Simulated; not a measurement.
BAsO$_{4}$, in the lowest among the structures calculated here: I-4 (No. 82), tI12; a = 4.511 Å, b = 4.511 Å, c = 6.799 Å, α = 90.00°, β = 90.00°, γ = 90.00°; B 2d (0.500, 0.000, 0.250); As 2a (0.000, 0.000, 0.000); O 8g (0.341, 0.223, 0.367). Method: PBEsol (plane waves to 420 eV, PAW, scalar-relativistic). Element references, the lowest calculated here: As (R-3m), B (R-3m), O (C2/m, ferromagnetic, forced by one molecule a cell; α-O2 is antiferromagnetic); gases are represented by their molecular solids.

Total energies (eV/atom, σ → 0; comparable only within this code, potentials and settings):

| phase | E (eV/atom) |
|---|---|
| BAsO4 (I-4) | -1201.556 |
| As (R-3m) | -4813.025 |
| B (R-3m) | -152.668 |
| O (C2/m) | -558.291 |

Task: What is the formation energy of this I-4 form of BAsO4 from the elements?

Result: E_f = -1201.556 − [1 × (-152.668) + 1 × (-4813.025) + 4 × (-558.291)] / 6 = -1.75 eV/atom (-10.5 eV per formula unit).

Static energies, no anion corrections, no zero-point energy. Values are rounded to 0.01 eV/atom. The compounds carry no spin polarisation.
